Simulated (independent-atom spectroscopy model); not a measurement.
# PmS: calculated X-ray and electron spectroscopy data

Density 6.433 g/cm³ (from a DFT-relaxed cell); formula mass 179 g/mol; mass fractions Pm 82.1 %, S 17.9 %.

**Photoelectron survey.** Peak areas are calculated for a homogeneous solid (computed cross sections, dipole angular factors, TPP-2M paths, tabulated binding energies of the elements, no chemical shifts). The TPP-2M gap parameter is set to 0, which shortens the paths if the solid is an insulator. Listed are full shells bound by more than 14 eV, with kinetic energy above 150 eV and area above 1 % of the strongest (a doublet is listed only if both partners pass the cuts on binding and kinetic energy, and then whole if its stronger partner passes 1 %); Auger lines and the 2s levels of N, O and F are left out, and shallow levels are bands in real solids.

Conditions: photon energy 1486.7 eV, 54.7° between source and analyser.

Peaks as binding energy (eV) (assignment, relative intensity): 22.0 (Pm 5p, 4.6), 38.0 (Pm 5s, 1.6), 120.0 (Pm 4d, 50.5), 162.5 (S 2p3/2, 6.3), 163.6 (S 2p1/2, 3.2), 230.9 (S 2s, 8.0), 242.0 (Pm 4p, 28.0), 331.0 (Pm 4s, 7.2), 1027.0 (Pm 3d5/2, 100.0), 1052.0 (Pm 3d3/2, 66.7).

**Electron-excited X-ray lines.** Line intensities are computed for a thin foil, without absorption or detector efficiency. Only a fixed set of main lines is modelled (Kα, Kβ; from Sc Lℓ, Lη, Lα, Lβ1-4,6,15, Lγ1-3; from Gd Mα and Mβ, which are rough), and Siegbahn partners within 80 eV are merged at their weighted mean. Lines under 0.5 % are left out.

Conditions: 100 keV beam, spectrum up to 20 keV.

| energy (keV) | assignment | relative intensity |
| --- | --- | --- |
| 2.307 | S Kα1,2 | 100.0 |
| 2.464 | S Kβ1,3 | 6.2 |
| 4.809 | Pm Lℓ | 3.8 |
| 5.363 | Pm Lη | 1.1 |
| 5.430 | Pm Lα1,2 | 95.1 |
| 5.957 | Pm Lβ4 | 6.1 |
| 5.961 | Pm Lβ1 | 41.5 |
| 6.071 | Pm Lβ3 | 9.0 |
| 6.128 | Pm Lβ6 | 0.88 |
| 6.339 | Pm Lβ2,15 | 15.7 |
| 6.892 | Pm Lγ1 | 7.1 |
| 7.186 | Pm Lγ2,3 | 3.6 |
